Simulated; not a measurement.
Ti2AlN:
```cif
data_Al2N2Ti4
_chemical_formula_sum 'Ti4 Al2 N2'
_space_group_name_H-M_alt 'P 1'
_space_group_IT_number 1
_cell_length_a 2.96579
_cell_length_b 2.96579
_cell_length_c 13.52307
_cell_angle_alpha 90.000
_cell_angle_beta 90.000
_cell_angle_gamma 120.000
loop_
_space_group_symop_operation_xyz
  'x, y, z'
loop_
_atom_site_label
_atom_site_type_symbol
_atom_site_fract_x
_atom_site_fract_y
_atom_site_fract_z
_atom_site_occupancy
Ti1 Ti 0.33333 0.66667 0.08492 1
Ti2 Ti 0.66667 0.33333 0.91508 1
Ti3 Ti 0.66667 0.33333 0.58492 1
Ti4 Ti 0.33333 0.66667 0.41508 1
Al1 Al 0.33333 0.66667 0.75000 1
Al2 Al 0.66667 0.33333 0.25000 1
N1 N 0.00000 0.00000 0.00000 1
N2 N 0.00000 0.00000 0.50000 1
```

Relaxed with PBEsol.

Problem. Decompose the optical modes at the zone centre into irreducible representations, and say which are infrared and Raman allowed.

Solution. Point group 6/mmm: Γ_opt = A1g + 2A2u + 2B1g + 2B2u + E1g + 2E1u + 2E2g + 2E2u. Infrared: A2u, E1u. Raman: A1g, E1g, E2g.

Problem. Assign frequencies (DFPT, plane-wave PAW PBEsol).

Solution. E2u 106, E2g 151, B2u 161, E1u 188, E1g 236, E2g 239, B1g 255, A2u 346, A1g 365, B1g 386, B2u 561, A2u 562, E2u 616, E1u 617 cm⁻¹.

Subscripts of B labels follow the axes of the standard setting.

Space group P6_3/mmc. The first step of the workflow began from a Materials Project structure, measured or hypothetical; the Crystallography Open Database copy checked does not list it. Its standing as an ambient phase is unchecked. Symmetry was held in the PBEsol relaxation; of distortions, only those at the zone centre were tested. The run is not spin-polarised. As this level gives no gap, phonon frequencies hold no LO–TO term and depend on the k-mesh and smearing (Fermi–Dirac, 0.1 eV here).

Potentials: the later of the program's two PAW sets.
